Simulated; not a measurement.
SnTePbSe in space group R3m (No. 160; Sn on 3a, Te on 3a, Pb on 3a, Se on 3a) at seven volumes, PBEsol in a plane-wave PAW code, shape and atoms relaxed at each. One row is withheld.

| V (Å³/atom) | P (GPa) |
|---|---|
| 27.011 | 5.76 |
| 27.901 | 3.52 |
| 28.792 | ? |
| 29.682 | 0.00 |
| 30.572 | -1.36 |
| 31.463 | -2.53 |
| 32.353 | -3.53 |

Question: Fit the shown pressures and predict the withheld one.

Answer: P = (3/2)B₀(x^(7/2) − x^(5/2))[1 + (3/4)(B′ − 4)(x − 1)] with x = (V₀/V)^(2/3). Least squares on the six rows gives V₀ = 29.686 Å³/atom, B₀ = 49.5 GPa, B′ = 4.41. At V = 28.792, x = 1.0206 and P = 1.62 GPa. The run itself gave 1.61 GPa.

The first step of the workflow began from a Materials Project structure, measured or hypothetical; the Crystallography Open Database copy checked does not list it. Whether it is the stable phase at ambient conditions was not checked. Symmetry was held in the PBEsol relaxation; its stability against distortions is not shown here. Scalar-relativistic: spin–orbit coupling is off unless named, which matters more the heavier the elements.

Potentials: the later of the program's two PAW sets.
